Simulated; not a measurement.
Input, command and steps of a relaxation.

```yaml
crystal:
  lattice:
    - [0.0, 2.577974732, -2.577974732]
    - [5.155949464, 0.0, 0.0]
    - [-2.577974732, -5.155949464, -2.577974732]
  atoms:
    - { symbol: K, position: [1.0, 0.0, 1.0] }
    - { symbol: Ag, position: [0.3333333333, 0.3333333333, 0.6666666667] }
    - { symbol: Ag, position: [0.6666666667, 0.6666666667, 0.3333333333] }
    - { symbol: F, position: [0.0, 0.5, 0.0] }
    - { symbol: F, position: [0.3333333333, 0.8333333333, 0.6666666667] }
    - { symbol: F, position: [0.6666666667, 0.1666666667, 0.3333333333] }
basis:
  ecutwfc: 420
kpoints:
  mp_grid: { grid: [10, 10, 10] }
hamiltonian:
  xc: pbe
scf:
  occupations: { method: gaussian, width: 0.1 }
output:
  forces: true
  stress: true
  eigenvalues: true
relax:
  adjacent_minimum: "off"
  f_tol: 0.015
  max_steps: 60
  cell: { stress_tol: 0.15 }
```

```bash
dft run input.yaml --threads 1 --pin off --max-ram 2560MiB --backend cpu --events-out ev --progress --plain --runs-dir out
```

Level of theory: DFT PBE, scalar-relativistic, plane waves, PAW.

Of 6 frames 5 are shown, positions in Å and forces in eV/Å; the SCF threshold varies from step to step. Steps run on the plane waves of an earlier cell, with a Pulay correction in the pressure. The basis is chosen afresh for the last frame, the zero of the energies, and at times for earlier ones too; energy and pressure step there, also at an unchanged geometry.

```xyz
6
Lattice="0.0000 2.5780 -2.5780 5.1559 0.0000 0.0000 -2.5780 -5.1559 -2.5780" Properties=species:S:1:pos:R:3:forces:R:3 pbc="T T T" step=1 free_energy_over_end_meV_per_atom=10.14 pressure_GPa=-0.34
K    -2.5780   -2.5780   -5.1559    0.0000    0.0000    0.0000
Ag    0.0000   -2.5780   -2.5780    0.0000    0.0611    0.0611
Ag    2.5780    0.0000   -2.5780    0.0000   -0.0611   -0.0611
F     2.5780    0.0000    0.0000    0.0000    0.0000    0.0000
F     2.5780   -2.5780   -2.5780    0.0000    0.2880    0.2880
F     0.0000    0.0000   -2.5780    0.0000   -0.2880   -0.2880
6
Lattice="0.0000 2.5690 -2.5690 5.1457 0.0000 0.0000 -2.5728 -5.1408 -2.5719" Properties=species:S:1:pos:R:3:forces:R:3 pbc="T T T" step=2 free_energy_over_end_meV_per_atom=1.32 pressure_GPa=0.14
K    -2.5728   -2.5719   -5.1408    0.0000    0.0000    0.0000
Ag    0.0000   -2.5853   -2.5853    0.0000    0.0583    0.0583
Ag    2.5728    0.0134   -2.5556    0.0000   -0.0583   -0.0583
F     2.5728    0.0000    0.0000    0.0000    0.0000    0.0000
F     2.5728   -2.4846   -2.4846    0.0000    0.0273    0.0273
F     0.0000   -0.0873   -2.6562    0.0000   -0.0273   -0.0273
6
Lattice="0.0000 2.5747 -2.5747 5.1797 0.0000 0.0000 -2.5898 -5.1240 -2.5493" Properties=species:S:1:pos:R:3:forces:R:3 pbc="T T T" step=3 free_energy_over_end_meV_per_atom=0.50 pressure_GPa=0.04
K    -2.5898   -2.5493   -5.1240    0.0000    0.0000    0.0000
Ag    0.0000   -2.5556   -2.5556    0.0000   -0.0051   -0.0051
Ag    2.5898    0.0063   -2.5684    0.0000    0.0051    0.0051
F     2.5898    0.0000    0.0000    0.0000    0.0000    0.0000
F     2.5898   -2.4621   -2.4621    0.0000   -0.0041   -0.0041
F     0.0000   -0.0872   -2.6619    0.0000    0.0041    0.0041
6
Lattice="0.0000 2.5762 -2.5762 5.2195 0.0000 0.0000 -2.6098 -5.0993 -2.5231" Properties=species:S:1:pos:R:3:forces:R:3 pbc="T T T" step=4 free_energy_over_end_meV_per_atom=0.17 pressure_GPa=-0.01
K    -2.6098   -2.5231   -5.0993    0.0000    0.0000    0.0000
Ag    0.0000   -2.5383   -2.5383    0.0000   -0.0127   -0.0127
Ag    2.6098    0.0152   -2.5609    0.0000    0.0127    0.0127
F     2.6098    0.0000    0.0000    0.0000    0.0000    0.0000
F     2.6098   -2.4408   -2.4408    0.0000   -0.0086   -0.0086
F     0.0000   -0.0823   -2.6585    0.0000    0.0086    0.0086
6
Lattice="0.0000 2.5760 -2.5760 5.2410 0.0000 0.0000 -2.6205 -5.0803 -2.5043" Properties=species:S:1:pos:R:3:forces:R:3 pbc="T T T" step=6 free_energy_over_end_meV_per_atom=0.00 pressure_GPa=0.03
K    -2.6205   -2.5043   -5.0803    0.0000    0.0000    0.0000
Ag    0.0000   -2.5298   -2.5298    0.0000   -0.0019   -0.0019
Ag    2.6205    0.0255   -2.5505    0.0000    0.0019    0.0019
F     2.6205    0.0000    0.0000    0.0000    0.0000    0.0000
F     2.6205   -2.4281   -2.4281    0.0000   -0.0005   -0.0005
F     0.0000   -0.0762   -2.6521    0.0000    0.0005    0.0005
```

Time: 96 s on 1 thread of Intel(R) Xeon(R) 6975P-C (Granite Rapids), on a shared host, peak memory 0.77 GiB.